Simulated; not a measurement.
Relaxed candidate structures of FeBiO$_{3}$:

A. P6₃ (No. 173), hP10; a = b = 5.469 Å, c = 4.899 Å, α = β = 90.00°, γ = 120.00°; Bi 2b (0.667, 0.333, 0.058); Fe 2a (0.000, 0.000, 0.041); O 6c (0.032, 0.284, 0.293); ferromagnetic

B. R3, hexagonal axes (No. 146), hR10; a = 5.454 Å, b = 5.454 Å, c = 13.363 Å, α = 90.00°, β = 90.00°, γ = 120.00°; Bi 3a (0.000, 0.000, 0.721); Bi 3a (0.000, 0.000, 0.217); Fe 3a (0.000, 0.000, 0.988); Fe 3a (0.000, 0.000, 0.496); O 9b (0.021, 0.450, 0.250); O 9b (0.228, 0.329, 0.088); ferromagnetic

C. Pm-3m (No. 221), cP5, cubic perovskite type; a = b = c = 3.799 Å, α = β = γ = 90.00°; Bi 1a (0.000, 0.000, 0.000); Fe 1b (0.500, 0.500, 0.500); O 3c (0.000, 0.500, 0.500); ferromagnetic

Order them by energy per atom (lowest first) at the level PBEsol (plane waves to 420 eV, PAW, scalar-relativistic).

B (reference, the lowest among the structures calculated here), A (+0.04 eV/atom), C (+0.09 eV/atom)

Probably no minimum, since a slightly shaken restart fell lower: Pm-3m, cP5, cubic perovskite type, ferromagnetic (by 0.06 eV/atom, to Ama2). 9 runs with a doubtful electronic state, a coarser numerical grid, an end not at rest or a source that can't be used are left out. Each run could gain symmetry but not lose that of its start, so entries can be saddle points. Known forms of FeBiO3 include space group No. 161. That form is not among the structures calculated here. All of these are generated cells (placed on structure types, drawn at random, substituted or restacked) that were not matched to a known phase here. Each structure is listed in the lowest spin state found for it. Energies are at zero temperature and pressure, without zero-point motion. Spin states reached: ferromagnetic, with site moments on Fe of 0.8 μB in A, 3.3 and 1.5 μB in B, and 2.3 μB in C; spin orders were not searched systematically. Real FeBiO3 is an antiferromagnetic insulator with high-spin Fe, so the order holds only for the spin states reached here. No Hubbard U is applied. A magnetic insulating state can be missed without it.
